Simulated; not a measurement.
MoAs₂:
```yaml
crystal:
  lattice:
    - [4.57295, 1.66335, 0.00000]
    - [-4.57295, 1.66335, 0.00000]
    - [-3.78214, 0.00000, 6.77777]
  atoms:
    - { symbol: Mo, position: [0.34686, 0.65314, 0.29882] }
    - { symbol: Mo, position: [0.65314, 0.34686, 0.70118] }
    - { symbol: As, position: [0.64649, 0.35351, 0.03258] }
    - { symbol: As, position: [0.35351, 0.64649, 0.96742] }
    - { symbol: As, position: [0.90253, 0.09747, 0.60624] }
    - { symbol: As, position: [0.09747, 0.90253, 0.39376] }
```

Relaxed with PBE. Special points in fractions of this cell's reciprocal vectors: Γ (0.000, 0.000, 0.000); C (0.293, 0.293, 0.000); C2 (-0.293, 0.707, 0.000); Y2 (-0.500, 0.500, 0.000); M2 (-0.500, 0.500, 0.500); D (-0.268, 0.732, 0.500); D2 (0.268, 0.268, 0.500); A (0.000, 0.000, 0.500); L2 (0.000, 0.500, 0.500); V2 (0.000, 0.500, 0.000).

**Question.** List the band energies nearest the Fermi level at these points for PBE (plane waves, PAW).

**Answer.** In eV from the Fermi level; about four levels below and three above (degenerate sets whole), none deeper than 8.9 eV; points with the same levels are listed once.

| k | below | above |
|---|---|---|
| Γ | -1.99 -1.93 -1.26 -0.37 | 0.29 1.67 1.87 |
| C | -2.15 -1.85 -0.32 -0.08 | 0.73 0.97 1.51 |
| Y2 | -1.14 -0.93 -0.61 -0.33 | 1.36 1.48 1.77 |
| M2 | -1.69 -1.49 -0.97 -0.48 | 0.56 0.80 1.08 |
| D | -2.96 -2.16 -1.52 -0.20 | 0.59 0.64 1.24 |
| A | -2.42 -1.38 -1.08 -0.85 | 1.18 1.19 1.48 |
| L2 | -2.57 -2.11 -1.34 -0.74 | 0.43 1.19 1.28 |
| V2 | -2.98 -2.82 -2.29 -1.67 | 0.32 1.22 1.25 |

Space group C2/m. The first step of the workflow began from a Materials Project structure, measured or hypothetical; the Crystallography Open Database copy checked does not list it. COD files the formula under space group No. 5, so this cell is another polymorph or a model. Whether it is the stable phase at ambient conditions was not checked. Symmetry was held in the PBE relaxation; its stability against distortions is not shown here. The run is not spin-polarised. Scalar-relativistic: spin–orbit coupling is off unless named, which matters more the heavier the elements.

Potentials: the earlier of the program's two PAW sets.
